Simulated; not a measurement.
TaS$_{2}$:
```xyz
6
Lattice="3.3265 0.0000 0.0000 -1.6632 2.8808 0.0000 0.0000 0.0000 12.3164" Properties=species:S:1:pos:R:3 pbc="T T T"
Ta     0.0000     0.0000     9.2373
Ta     0.0000     0.0000     3.0791
S      0.0000     1.9205     1.5279
S      1.6632     0.9603    10.7885
S      1.6632     0.9603     7.6861
S      0.0000     1.9205     4.6303
```

Relaxed with r²SCAN+D4. Special points in fractions of this cell's reciprocal vectors: Γ (0.000, 0.000, 0.000); M (0.500, 0.000, 0.000); K (0.333, 0.333, 0.000); A (0.000, 0.000, 0.500); L (0.500, 0.000, 0.500); H (0.333, 0.333, 0.500).

**Question.** List the band energies nearest the Fermi level at these points for DFT-r²SCAN+D4 with PAW potentials.

**Answer.** In eV from the Fermi level; about four levels below and three above (degenerate sets whole), none deeper than 8.9 eV; points with the same levels are listed once.

```csv
k,below,above
Γ,-1.59 -1.59 -1.56 -1.56 -0.50,0.76 1.78 3.28 3.28
M,-1.44 -1.19 -0.45 -0.15,3.75 3.80 4.17
K,-3.24 -2.78 -2.04 -2.04,0.68 0.68 2.49
A,-1.57 -1.57 -1.57 -1.57,1.44 1.44 3.33 3.33 3.33 3.33
L,-1.53 -1.53 -0.24 -0.24,3.77 3.77 4.16 4.16
H,-3.00 -3.00 -2.01 -2.01,0.69 0.69 2.51 2.51
```

Space group P6_3/mmc. The workflow started from a Materials Project entry (that database holds measured and hypothetical structures alike); the Crystallography Open Database files this formula in space group No. 194, but the cells were not matched. It is not the phase usual at ambient conditions (space group No. 164). The cell was relaxed with r²SCAN+D4 under the symmetry of its start; its stability against distortions is not shown here. No spin polarisation was allowed. Spin–orbit coupling is left out wherever it is not named.

Potentials: the later of the program's two PAW sets.
